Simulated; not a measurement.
Eu:
```cif
data_Eu
_chemical_formula_sum 'Eu1'
_space_group_name_H-M_alt 'P 1'
_space_group_IT_number 1
_cell_length_a 3.66685
_cell_length_b 3.66685
_cell_length_c 3.66685
_cell_angle_alpha 109.471
_cell_angle_beta 109.471
_cell_angle_gamma 109.471
loop_
_space_group_symop_operation_xyz
  'x, y, z'
loop_
_atom_site_label
_atom_site_type_symbol
_atom_site_fract_x
_atom_site_fract_y
_atom_site_fract_z
_atom_site_occupancy
Eu1 Eu 0.00000 0.00000 0.00000 1
```
Starting moments (μB, in the order of the atoms Eu): 7.2.

A property workflow with the unnamed program at the PBEsol level (PAW), all on one shared machine, so costs are rough. They are CPU times relative to one bare SCF run on the 14×14×14 mesh, and much of their spread comes from the meshes listed.

| step | k-mesh, cutoff | relative cost |
|---|---|---|
| first relaxation (coarse mesh) | 10×10×10, 420 eV | 4 |
| final relaxation | 14×14×14, 420 eV | [?] |
| SCF, bands and DOS | 14×14×14, 420 eV | [?] |
| elastic tensor (finite strains) | 28×28×28, 420 eV | 80 |
| six volumes for the equation of state | 14×14×14, 420 eV | 6 |

Q: Estimate the withheld costs.

A: 
- final relaxation, relative cost: 3
- SCF, bands and DOS, relative cost: 3

Two routes to the bulk modulus. The equation of state gives 16.0 GPa at cost 6; the elastic tensor gives K_Reuss = 15.9 GPa at cost 80, with the shear constants besides. The equation of state is cheaper, in part as the elastic run took a denser mesh. The moduli differ by 0.2 %.

Space group Im-3m (bcc (W type)). The PBEsol relaxation kept the symmetry of its start. The runs shown start from the moments given; the last run of the workflow is ferromagnetic, chosen from 3 collinear starts compared on coarse meshes (ties went to the first, and starts can fall back to one state), not a proven ground state. Textbook magnetic order: helical. Caveat: open 4f shells can settle in a state that is not the lowest. No Hubbard U is applied. As this level gives no gap, shear constants depend on the k-mesh and smearing (Fermi–Dirac, 0.1 eV here). Scalar-relativistic: spin–orbit coupling is off unless named, which matters more the heavier the elements.

Potentials: the later of the program's two PAW sets.
